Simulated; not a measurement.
**In2GeO2 and its competing phases**

Level of theory: DFT PBE, scalar-relativistic, plane waves, PAW. All cells share a 420 eV cutoff and Γ-centred k meshes spaced at most about 0.3 Å⁻¹ (about 0.25 or finer for metals, 2π included). No spin polarisation.

Energies over the elements count from the elements' standard structures at the same level (O₂ as a molecule), with no fitted energy shifts.

These are static total energies at zero pressure. Weakly bound directions are ill-defined at this level, which has no dispersion term (In2GeO2 I4/mmm).

The competitors are the elements and 7 reference phases of this chemical system (from databases or known types: GeO2, In2Ge2O7, In2O, In2O3, In3Ge, InO, InO2), relaxed at the same level; other known phases may be missing.

The candidate was reached from: Cs2HgO2 type (I4/mmm).

```yaml
crystal:
  lattice:
    - [-1.60527, 1.60527, 7.77119]
    - [1.60527, -1.60527, 7.77119]
    - [1.60527, 1.60527, -7.77119]
  atoms:
    - { symbol: In, position: [0.34140, 0.34140, 0.00000] }
    - { symbol: In, position: [0.65860, 0.65860, 0.00000] }
    - { symbol: Ge, position: [0.00000, 0.00000, 0.00000] }
    - { symbol: O, position: [0.19520, 0.19520, 0.00000] }
    - { symbol: O, position: [0.80480, 0.80480, 0.00000] }
```

Q: Where does it stand against these competitors?

A: Not stable. Its formation energy is -0.647 eV/atom. The lowest competing mixture at this composition is this:

```tsv
phase	space group	source	share of atoms	ΔE_f (eV/atom)
In	-	element	0.1333	-0.0017
Ge	-	element	0.2000	-0.0032
In2O3	Ia-3 (No. 206)	Materials Project	0.6667	-1.556
```

The lowest database cells of In (-0.0017) and Ge (-0.0032) lie slightly below the reference, hence the non-zero entries.

The mixture lies at -1.038 eV/atom, and the candidate lies 0.39 eV/atom above it. The candidate matches no cell in the subsets of the Crystallography Open Database and the Materials Project at hand. A phase this far over the hull is unlikely to be made.
